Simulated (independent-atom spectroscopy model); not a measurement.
## Electron backscattering and penetration of MoS₂

Material: MoS₂, density 5.06 g/cm³ (nominal value). Simulated by single-scattering Monte Carlo in a thick homogeneous target (6000 tracks per energy, so values carry statistical noise): Dirac partial-wave elastic cross sections of free atoms and continuous slowing down by the Joy-Luo formula, without straggling or secondary electrons. Tracks are followed down to 3 % of the beam energy or 100 eV, whichever is larger.

Input settings:

```yaml
task: "sem"
elements: ["Mo", "S"]
counts: [1, 2]
density: 5.06   # g/cm^3
beam_energy: [3, 5, 10]   # keV
tilt: 70   # deg
```

Beam tilt 70° from the normal.

| beam (keV) | backscatter coefficient | mean exit energy / beam energy | depth holding 99 % of tracks (nm) | median deposition depth (nm) | radius holding 90 % of exits (nm) |
| --- | --- | --- | --- | --- | --- |
| 3 | 0.56 | 0.78 | 73 | 16 | 48 |
| 5 | 0.57 | 0.78 | 160 | 37 | 100 |
| 10 | 0.60 | 0.81 | 500 | 120 | 310 |

Run: 0.37 s of CPU time on 1 thread of Intel(R) Xeon(R) Processor @ 2.60GHz (shared host), peak memory 0.87 GiB.
